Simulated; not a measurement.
Ca4Sb2O in space group I4/mmm (No. 139; Ca on 4e, Ca on 4c, Sb on 4e, O on 2b) at seven volumes, plane-wave PAW PBEsol, shape and atoms relaxed at each. One row is withheld.

| V (Å³/atom) | P (GPa) | gap on the k-mesh (eV) |
|---|---|---|
| 22.562 | 6.14 | 0.61 |
| 23.306 | 3.77 | 0.69 |
| 24.049 | 1.73 | 0.75 |
| 24.793 | 0.00 | 0.81 |
| 25.537 | ? | ? |
| 26.281 | -2.75 | 0.91 |
| 27.025 | -3.82 | 0.96 |

Task: Fit the shown pressures and predict the withheld one.

Result: P = (3/2)B₀(x^(7/2) − x^(5/2))[1 + (3/4)(B′ − 4)(x − 1)] with x = (V₀/V)^(2/3). Least squares on the six rows gives V₀ = 24.793 Å³/atom, B₀ = 53.3 GPa, B′ = 4.25. At V = 25.537, x = 0.9805 and P = -1.48 GPa. The run itself gave -1.48 GPa.

Task: Do the same for the gap.

Result: A parabola in y = ln(V/V₀) gives E_g = 0.81 + (1.9)y + (-2)y² eV; at y = 0.0296 that is 0.86 eV. The run gave 0.87 eV.

The first step of the workflow began from a Materials Project structure, measured or hypothetical; the Crystallography Open Database files this formula in space group No. 139, but the cells were not matched. Its standing as an ambient phase is unchecked. Symmetry was held in the PBEsol relaxation; its stability against distortions is not shown here. Spin–orbit coupling is left out wherever it is not named.

Potentials: the later of the program's two PAW sets.
